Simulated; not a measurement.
ZrN (rock salt)

```
ZrN
1.0
    0.00000     2.29325     2.29325
    2.29325     0.00000     2.29325
    2.29325     2.29325     0.00000
N Zr
1 1
Direct
  0.00000   0.00000   0.00000
  0.50000   0.50000   0.50000
```

In this cell atom 1 (N, nearest neighbour Zr at 2.293 Å; its periodic images, 3.2 Å or more away, move with it) is moved by s along Cartesian [110], unit vector (0.707, 0.707, 0.000); all other atoms and the cell stay fixed.

Calculation: r2SCAN (plane waves to 500 eV, PAW, scalar-relativistic). k mesh 14×14×14 (Γ-centred), Fermi-Dirac smearing 0.05 eV. E stands for the smeared free energy. With partly filled bands, energies and forces of such displacements shift with the k mesh and the smearing. The PAW data are the program's earlier set. ZrN is run without spin polarisation. ZrN was relaxed with its symmetry unable to fall. The zero of ΔE is the undisplaced structure. The last digit holds for this mesh only.

```
s (Å)   ΔE (meV/cell)
------  -------------
-0.230          272.9
-0.184          175.0
-0.138       withheld
-0.092           44.3
-0.046           11.2
0.000             0.0
0.046            11.2
0.092            44.3
0.138        withheld
0.184           175.0
0.230           272.9
```

Task: Fit an even polynomial form (powers 2, 4, 6) to the given rows and predict ΔE at s = -0.138.

Result: Least squares on the 9 given rows: ΔE = (5273)·s² + (-4703)·s⁴ + (48120)·s⁶, in meV/cell with s in Å; root-mean-square residual 0.03 meV/cell. At -0.138 the fit gives 99.0 meV/cell; the calculation gives 99.0 meV/cell, the same to the digits shown. The quadratic term alone would give 100.4 meV/cell.

(For displaced atoms, the force is minus the slope of the energy, and its curvature is a force constant, which sets phonon frequencies.)
